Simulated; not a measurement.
# FeBiO₃, first-principles data

FeBiO$_{3}$:
```cif
data_Bi2Fe2O6
_chemical_formula_sum 'Fe2 Bi2 O6'
_space_group_name_H-M_alt 'P 1'
_space_group_IT_number 1
_cell_length_a 5.13609
_cell_length_b 5.13609
_cell_length_c 4.68487
_cell_angle_alpha 90.000
_cell_angle_beta 90.000
_cell_angle_gamma 90.000
loop_
_space_group_symop_operation_xyz
  'x, y, z'
loop_
_atom_site_label
_atom_site_type_symbol
_atom_site_fract_x
_atom_site_fract_y
_atom_site_fract_z
_atom_site_occupancy
Fe1 Fe 0.00000 0.00000 0.47213 1
Fe2 Fe 0.50000 0.50000 0.47213 1
Bi1 Bi 0.00000 0.50000 0.03482 1
Bi2 Bi 0.50000 0.00000 0.03482 1
O1 O 0.50000 0.50000 0.86314 1
O2 O 0.00000 0.00000 0.86314 1
O3 O 0.25000 0.75000 0.33596 1
O4 O 0.25000 0.25000 0.33596 1
O5 O 0.75000 0.25000 0.33596 1
O6 O 0.75000 0.75000 0.33596 1
```
The run is spin-polarised; directions of the spins, atom by atom: ↓ ↑ 0 0 ↑ ↓ 0 0 0 0.

Space group P4mm (No. 99); conventional cell a = 3.6318 Å, b = 3.6318 Å, c = 4.6849 Å, α = 90.00°, β = 90.00°, γ = 90.00°.

Method: plane-wave PAW LDA. The cell and atoms are relaxed at this level. Other levels are named where they apply.

### Cell and energy

- Volume per atom: 12.36 Å³
- Density: 8.41 g/cm³
- Formation energy from the elements (no fitted shifts): -1.27 eV/atom

### Electronic structure

- Electronic character: metallic (no gap)
- Density of states at the Fermi level: 0.06 states/eV per atom (mean over ±0.08 eV)

### Magnetism

- Magnetic order = antiferromagnetic
- Net moment = 0.00 μB per atom

### Mechanics

Bulk modulus (Birch–Murnaghan fit): 97.7 GPa
Pressure derivative B′: 3.4

The first step of the workflow began from a Materials Project structure, measured or hypothetical; the Crystallography Open Database copy checked does not list it. It is not the phase usual at ambient conditions (space group No. 161). Symmetry was held in the LDA relaxation, as lowered by the spin order; its stability against distortions is not shown here. The final state is antiferromagnetic, chosen from 5 collinear starts compared on coarse meshes (ties went to the first, and starts can fall back to one state), not a proven ground state. No Hubbard U is applied. BiFeO₃ is known as an insulator, so the missing gap is most likely a failure of LDA without U, not a property of the material. Point labels and valley counts follow the cell and symmetry of the run, lower than the named group. The references are the lowest solids computed at this level, not always the standard phases (solids in place of the gases). Spin–orbit coupling is left out wherever it is not named.

Potentials: the later of the program's two PAW sets.
